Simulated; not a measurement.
hypothetical ZrSi (rock salt)

```
ZrSi
1.0
    0.00000     2.67060     2.67060
    2.67060     0.00000     2.67060
    2.67060     2.67060     0.00000
Si Zr
1 1
Direct
  0.00000   0.00000   0.00000
  0.50000   0.50000   0.50000
```

The slice is a {100} plane (indices of the conventional cell) through the point (0.500, 0.500, 0.500) (fractional), spanned by u = [100] and v = [0 1 -1] in vectors of this cell: u (3.78 Å) and v (3.78 Å, at 90° to u). It covers one period; positions are fractions (u, v).

Level of theory: PBEsol (plane waves to 420 eV, PAW, scalar-relativistic). k mesh 15×15×15. Near the nuclei the fields are pseudised (PAW); where an atom keeps semicore shells as valence, they peak there. ZrSi is run without spin polarisation. ZrSi was placed on the rocksalt prototype; in this space group it isn't among the measured cells at hand, so it is a hypothetical phase, unless it forms under other conditions. ZrSi was relaxed with its symmetry unable to fall.

Task: What is the valence density on the shortest Si–Zr line in this plane (2.67 Å), at its minimum between the atoms?

Result: 0.34 e/Å³.

Task: The ELF has a maximum in the middle third of the Si–Zr line. Where, and how high?

Result: 0.75, 0.9 Å from Si.

Task: Predict the map of the electrostatic potential energy of an electron, from the cell's mean on the slice.

Result: 
```
|xxxxxxxx .+#%@@@%#+. xxxxxxx|
|xxxxxxxx :+#%@@@%#+: xxxxxxx|
|xxxxxxx  -+#%@@@%#+-  xxxxxx|
|xxxxxxx .-+##%%%##+-. xxxxxx|
|xxxxxx  :=+*******+=:  xxxxx|
|xxxxx  .-===-----===-.  xxxx|
|xxx   .:-:. xxxxx .:-:.   xx|
|    .:--: xxxxxxxxx :--:.   |
|..:--==: xxxxxxxxxxx :==--:.|
|++++++=.xxxxxxxxxxxxx.=+++++|
|#####*= xxxxxxxxxxxxx =*####|
|%%%%#*-xxxxxxxxxxxxxxx-*#%%%|
|@@@@%*-xxxxxxxxxxxxxxx-*%@@@|
|@@@@%*-xxxxxxxxxxxxxxx-*%@@@|
|@@@@%*-xxxxxxxxxxxxxxx-*%@@@|
|%%%%#*-xxxxxxxxxxxxxxx-*#%%%|
|#####*= xxxxxxxxxxxxx =*####|
|++++++=.xxxxxxxxxxxxx.=+++++|
|..:--==: xxxxxxxxxxx :==--:.|
|    .:--: xxxxxxxxx :--:.   |
|xxx   .:-:. xxxxx .:-:.   xx|
|xxxxx  .-===-----===-.  xxxx|
|xxxxxx  :=+*******+=:  xxxxx|
|xxxxxxx .-+##%%%##+-. xxxxxx|
|xxxxxxx  -+#%@@@%#+-  xxxxxx|
|xxxxxxxx :+#%@@@%#+: xxxxxxx|
|xxxxxxxx .+#%@@@%#+. xxxxxxx|
|xxxxxxxx .+#%@@@%#+. xxxxxxx|
```
Scale: ten equal steps from 1.00 (start of ' ') to 9.95 (end of '@'), in the order ' .:-=+*#%@'. Values: electrostatic potential energy of an electron, from the cell's mean, in eV. The map has 28 points along u (one character each, u = 0 at the left) and 28 along v (v = 0 in the bottom row). Points within 1 Å of a nucleus are blanked (x), as the pseudised field means little there. Values under 1 eV are set to 1. The zero, the cell's mean, hangs on the PAW cores.
